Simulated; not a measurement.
# BiAsSe: balancing the decomposition

Method: DFT PBE, scalar-relativistic, plane waves, PAW. Settings: cutoff 420 eV, Γ-centred meshes spaced at most about 0.3 Å⁻¹, and about 0.25 Å⁻¹ or finer for metals (2π included), Gaussian smearing. No spin polarisation.

Formation energies are uncorrected and refer to the elements' standard structures at the same level.

These are static total energies at zero pressure. No dispersion correction is applied, so the spacing and binding between layers, chains or molecules are poorly described (BiAsSe P3m1, Bi2Se3 R-3m). These runs have no spin–orbit coupling, which can matter for Bi. The reference forms of As and Se are held partly by dispersion forces, which this level lacks.

A trial structure of BiAsSe (reached from: PdPtAu type (P3m1); relaxed: space group P3m1 (No. 156), a = 3.613 Å, c = 7.093 Å) has a formation energy of 0.120 eV/atom. At its composition the lowest mixture among the elements and 12 reference phases computed alike (others may be missing) consists of these:

```csv
phase,source,ΔE_f (eV/atom)
Bi (solid),element,0.000
As (solid),element,-0.001
Bi2Se3 (R-3m),Materials Project,-0.392
```

The lowest database cell of As (-0.001) lies slightly below the reference, hence the non-zero entry.

Question: Write the balanced decomposition and find its energy per atom, per formula unit and per mole of formula units.

Answer: Balancing Bi, As and Se gives 3 BiAsSe → Bi + 3 As + Bi2Se3. The left side holds 9 atoms, and the products take 1/9 (Bi), 3/9 (As) and 5/9 (Bi2Se3) of them. The mixture therefore lies at 1/9 × (0.000) + 3/9 × (-0.001) + 5/9 × (-0.392) = -0.218 eV/atom. The reaction energy is -0.218 − (0.120) = -0.338 eV/atom. Times 3 atoms that is -1.014 eV per BiAsSe, and times 96.485 it is -98 kJ per mole of BiAsSe. Decomposition is downhill, so the trial structure is unstable against this mixture.
